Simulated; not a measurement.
# Cu started on a Ga site and Cu started on a Ga site, 7.49 Å apart on the ideal sites in zincblende GaSb, 64 atoms, charge 0

Computed with an electronic-structure code, DFT, PBEsol, PAW, plane waves.

Command:

```sh
dft run in.yaml --threads 4 --pin off --max-ram 42750MiB --runs-dir r --events-out ev --progress --plain --backend cuda --devices 0, --max-vram 37GiB
```

The input less its lattice and atoms:

```yaml
crystal:
  symmetry: { detect: false }
kpoints:
  mp_grid: { grid: [1, 1, 1], shift: [0.25, 0.25, 0.25] }
hamiltonian:
  xc: pbesol
scf:
  occupations: { method: fermi_dirac, width: 0.01 }
relax:
  f_tol: 0.03
  max_steps: 80
  escape_saddle: false
  adjacent_minimum: "off"
output:
  forces: true
  eigenvalues: true
  populations: true
```

Start:

```
Ga Cu Sb
1.0
    12.22679    0.00000    0.00000
     0.00000   12.22679    0.00000
     0.00000    0.00000   12.22679
Ga Cu Sb
30 2 32
Direct
  0.99987 0.99870 0.99752
  0.99939 0.99950 0.49874
  0.00148 0.49741 0.99704
  0.99675 0.49927 0.50029
  0.50325 0.00136 0.00054
  0.49993 0.99840 0.49970
  0.50139 0.50133 0.99901
  0.24886 0.24923 0.49972
  0.25224 0.75229 0.99921
  0.24770 0.74790 0.50172
  0.75017 0.25166 0.99755
  0.75121 0.25029 0.50337
  0.74857 0.74664 0.99869
  0.74867 0.74956 0.49905
  0.24933 0.99949 0.25258
  0.25017 0.99917 0.74746
  0.24822 0.50030 0.24784
  0.24843 0.49984 0.75070
  0.75028 0.99980 0.25026
  0.74737 0.00043 0.74713
  0.75056 0.49842 0.24523
  0.75227 0.49671 0.75094
  0.99984 0.25026 0.25158
  0.00080 0.24890 0.74945
  0.00259 0.74837 0.24941
  0.99991 0.74981 0.75034
  0.50204 0.24782 0.24758
  0.49956 0.24859 0.74847
  0.49858 0.75345 0.25041
  0.50178 0.75332 0.75094
  0.49970 0.50035 0.49959
  0.24881 0.25022 0.99679
  0.12479 0.12360 0.12563
  0.12321 0.12503 0.62530
  0.12562 0.62626 0.12438
  0.12431 0.62571 0.62606
  0.62414 0.12262 0.12455
  0.62524 0.12322 0.62526
  0.62484 0.62326 0.12374
  0.62640 0.62674 0.62348
  0.37339 0.37437 0.12646
  0.37535 0.37573 0.62611
  0.37627 0.87655 0.12341
  0.37289 0.87345 0.62557
  0.87513 0.37583 0.12589
  0.87407 0.37841 0.62512
  0.87579 0.87463 0.12838
  0.87727 0.87510 0.62264
  0.37812 0.12460 0.37479
  0.37398 0.12333 0.87721
  0.37546 0.62514 0.37717
  0.37308 0.62666 0.87399
  0.87625 0.12406 0.37548
  0.87819 0.12352 0.87790
  0.87665 0.62185 0.37333
  0.87291 0.62643 0.87450
  0.12493 0.37444 0.37326
  0.12682 0.37448 0.87452
  0.12155 0.87450 0.37407
  0.12419 0.87423 0.87649
  0.62444 0.37838 0.37644
  0.62516 0.37507 0.87294
  0.62365 0.87529 0.37187
  0.62423 0.87557 0.87429
```

Steps:

```csv
step,energy less the first (eV),largest force component (eV/Å)
start,0.000,0.856
1,-0.910,0.285
2,-0.948,0.145
3,-0.982,0.018
4,-0.982,0.018
```

A structure on the way, about -0.95 eV from the start:

```
Ga Cu Sb
1.0
    12.22679    0.00000    0.00000
     0.00000   12.22679    0.00000
     0.00000    0.00000   12.22679
Ga Cu Sb
30 2 32
Direct
  0.00341 0.00379 0.00299
  0.00099 0.00060 0.50259
  0.00034 0.50068 0.99773
  0.00082 0.49989 0.49989
  0.50094 0.00100 0.99776
  0.50034 0.00043 0.49922
  0.49663 0.49623 0.00376
  0.24973 0.24993 0.50098
  0.25021 0.74940 0.99839
  0.25460 0.74672 0.49684
  0.74930 0.25060 0.99926
  0.74791 0.25226 0.49824
  0.74946 0.74942 0.00194
  0.74685 0.74777 0.50675
  0.25050 0.00316 0.24723
  0.25563 0.00009 0.75036
  0.25502 0.49913 0.24583
  0.24974 0.49585 0.74977
  0.75031 0.00118 0.25114
  0.75086 0.00031 0.75178
  0.74660 0.50014 0.25527
  0.74572 0.50381 0.74717
  0.00223 0.25164 0.24854
  0.00149 0.25402 0.75123
  0.00052 0.75200 0.25100
  0.00209 0.75106 0.75161
  0.49837 0.25600 0.24626
  0.49760 0.24999 0.74988
  0.49971 0.74809 0.25343
  0.50603 0.74343 0.74654
  0.49513 0.49457 0.49521
  0.24733 0.24706 0.99681
  0.13066 0.13201 0.12020
  0.12607 0.12531 0.62810
  0.12441 0.62506 0.12518
  0.12574 0.62567 0.62483
  0.62405 0.12518 0.12525
  0.62545 0.12441 0.62538
  0.62341 0.62316 0.12493
  0.61493 0.61289 0.61234
  0.36512 0.36599 0.11638
  0.37821 0.37748 0.62009
  0.37532 0.87442 0.12464
  0.37734 0.87202 0.62470
  0.87389 0.37624 0.12553
  0.87350 0.37633 0.62443
  0.87515 0.87597 0.12457
  0.87541 0.87451 0.62516
  0.37653 0.12672 0.37394
  0.36912 0.12964 0.88069
  0.37907 0.61701 0.37744
  0.37525 0.62298 0.87368
  0.87708 0.12563 0.37476
  0.87669 0.12597 0.87554
  0.87440 0.62613 0.37559
  0.87356 0.62562 0.87284
  0.12750 0.37671 0.37379
  0.12954 0.36937 0.88167
  0.12674 0.87676 0.37523
  0.12586 0.87742 0.87559
  0.61782 0.37786 0.37890
  0.62319 0.37564 0.87387
  0.62595 0.87334 0.37511
  0.62458 0.87320 0.87334
```

End:

```xyz
64
Lattice="12.2268 0.0000 0.0000 0.0000 12.2268 0.0000 0.0000 0.0000 12.2268" Properties=species:S:1:pos:R:3 pbc="T T T"
Ga    0.0343    0.0312    0.0440
Ga    0.0083    0.0053    6.1413
Ga    0.0197    6.1170   12.1960
Ga    0.0128    6.1046    6.1070
Ga    6.1175    0.0189   12.1959
Ga    6.1051    0.0096    6.1066
Ga    6.0665    6.0665    0.0483
Ga    3.0733    3.0693    6.1461
Ga    3.0597    9.1686   12.2182
Ga    3.1037    9.1416    6.0886
Ga    9.1706    3.0555   12.2209
Ga    9.1445    3.1008    6.0907
Ga    9.1685    9.1675    0.0167
Ga    9.1353    9.1340    6.1648
Ga    3.0541    0.0346    3.0449
Ga    3.1132    0.0238    9.1888
Ga    3.1306    6.1106    3.0325
Ga    3.0667    6.0743    9.1730
Ga    9.1687    0.0067    3.0593
Ga    9.1866    0.0048    9.1842
Ga    9.1403    6.0954    3.0899
Ga    9.1295    6.1582    9.1347
Ga    0.0338    3.0550    3.0458
Ga    0.0282    3.1079    9.1907
Ga    0.0088    9.1656    3.0592
Ga    0.0071    9.1823    9.1836
Ga    6.1127    3.1314    3.0348
Ga    6.0790    3.0656    9.1738
Ga    6.0951    9.1399    3.0864
Ga    6.1627    9.1251    9.1341
Cu    6.0858    6.0856    6.0849
Cu    3.0423    3.0392   12.2105
Sb    1.5994    1.6000    1.4533
Sb    1.5333    1.5300    7.6594
Sb    1.5361    7.6194    1.5210
Sb    1.5302    7.6404    7.6403
Sb    7.6209    1.5336    1.5235
Sb    7.6420    1.5270    7.6408
Sb    7.6247    7.6229    1.5203
Sb    7.5214    7.5176    7.5183
Sb    4.4793    4.4764    1.4370
Sb    4.6389    4.6362    7.5707
Sb    4.5792   10.7057    1.5212
Sb    4.5943   10.6783    7.6344
Sb   10.7058    4.5795    1.5202
Sb   10.6830    4.5904    7.6351
Sb   10.6980   10.6946    1.5230
Sb   10.6879   10.6862    7.6312
Sb    4.5915    1.5575    4.5659
Sb    4.5005    1.5984   10.7680
Sb    4.6327    7.5509    4.6324
Sb    4.5934    7.6223   10.6852
Sb   10.7042    1.5268    4.5796
Sb   10.7208    1.5336   10.6936
Sb   10.6832    7.6338    4.5859
Sb   10.6842    7.6345   10.6772
Sb    1.5600    4.5892    4.5678
Sb    1.5996    4.4988   10.7702
Sb    1.5295   10.7012    4.5788
Sb    1.5364   10.7189   10.6925
Sb    7.5538    4.6311    4.6354
Sb    7.6257    4.5922   10.6878
Sb    7.6342   10.6815    4.5844
Sb    7.6367   10.6837   10.6767
```

The run converged.

Time: 12 s of wall time on one NVIDIA H100 with 4 processor threads, on a host shared with other runs; peak host memory 1.8 GiB.

Question: How much energy did the relaxation gain, and which atom moved most?

Answer: 0.98 eV in 4 steps, from a start with small random displacements; atom 40 (Sb) moved 0.23 Å, the median atom 0.05 Å (drift of the whole cell removed).

The run had no spin, and a state with a moment may lie lower. The one k point has no symmetry partners, which can distort the end along one axis.
